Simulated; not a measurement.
# RaSe in the zincblende structure

Method: PBE, scalar-relativistic; no spin polarisation; PAW, 600 eV, Γ-centred 8×8×8 mesh, 0.05 eV Gaussian smearing. The datasets are the program's generated set soft_2.

```cif
data_structure
_symmetry_space_group_name_H-M 'F-43m'
_symmetry_Int_Tables_number 216
_cell_length_a 7.5291
_cell_length_b 7.5291
_cell_length_c 7.5291
_cell_angle_alpha 90.000
_cell_angle_beta 90.000
_cell_angle_gamma 90.000
_cell_volume 426.80
loop_
_atom_site_label
_atom_site_type_symbol
_atom_site_symmetry_multiplicity
_atom_site_Wyckoff_symbol
_atom_site_fract_x
_atom_site_fract_y
_atom_site_fract_z
_atom_site_occupancy
Ra1 Ra 4 a 0.00000 0.00000 0.00000 1
Se1 Se 4 d 0.25000 0.25000 0.75000 1
```

This is a trial structure: the heavier alkaline earths' oxides and chalcogenides take the rock-salt structure.

The cell above was scaled in volume, its shape and atoms being fixed by the lattice's symmetry. Energies are counted from the cell above.

The cell is relaxed to zero pressure at this level.

```csv
V (Å³/atom),ΔE (meV/atom),P from the stress (GPa)
50.415,12.00,1.38
51.216,6.17,0.96
52.283,1.48,0.45
53.350,0.00,0.00
54.417,1.42,-0.42
55.484,5.46,-0.79
57.084,15.86,-1.28
58.685,30.82,-1.70
```

**Question.** Do the energies and the pressures agree? Compare −ΔE/ΔV between neighbouring points (1 meV/Å³ = 0.1602 GPa) with the mean of their pressures.

**Answer.** 
```json
{"interval (Å³/atom)": "50.42 to 51.22", "−ΔE/ΔV (GPa)": "1.2", "mean P (GPa)": "1.2"}
{"interval (Å³/atom)": "51.22 to 52.28", "−ΔE/ΔV (GPa)": "0.7", "mean P (GPa)": "0.7"}
{"interval (Å³/atom)": "52.28 to 53.35", "−ΔE/ΔV (GPa)": "0.2", "mean P (GPa)": "0.2"}
{"interval (Å³/atom)": "53.35 to 54.42", "−ΔE/ΔV (GPa)": "-0.2", "mean P (GPa)": "-0.2"}
{"interval (Å³/atom)": "54.42 to 55.48", "−ΔE/ΔV (GPa)": "-0.6", "mean P (GPa)": "-0.6"}
{"interval (Å³/atom)": "55.48 to 57.08", "−ΔE/ΔV (GPa)": "-1.0", "mean P (GPa)": "-1.0"}
{"interval (Å³/atom)": "57.08 to 58.68", "−ΔE/ΔV (GPa)": "-1.5", "mean P (GPa)": "-1.5"}
```
They differ by 0.01 GPa at most.

**Question.** What do the two routes give for V0, B0 and B0′?

**Answer.** A third-order Birch–Murnaghan fit of the energies: V0 = 53.34 Å³/atom, B0 = 22 GPa, B0′ = 4.2. A polynomial of P in ln V, with B = −dP/d ln V at P = 0: V0 = 53.34 Å³/atom, B0 = 22 GPa, B0′ = 4.2.

B0·V0 = 21.8 GPa × 53.34 Å³ = 7.24 eV/atom sets the scale: near the minimum ΔE ≈ ½ B0 V0 x², with x = V/V0 − 1, and a pressure of 0.22 GPa squeezes the volume by about 1 %. At the ends of the curve: x = −5.5 % predicts 10.9 meV/atom and the run gives 12.0; x = +10.0 % predicts 36.3 meV/atom and the run gives 30.8. Compression costs more and expansion less than the parabola says, since the crystal stiffens as it shrinks; B0′ measures that.

These numbers lack spin–orbit coupling.

Run times: 8 of the runs behind this (PBE single point; inputs of 2 atoms) took 3.3 to 23 s of wall time each (median 3.7 s), on 2 threads of Arm Neoverse V2. Launch command: `dft run input.yaml --threads 2 --pin off --max-ram 3072MiB --backend cpu --events-out ev --progress --plain --runs-dir out`. The hosts were shared, so the times are rough. The program was a development build.
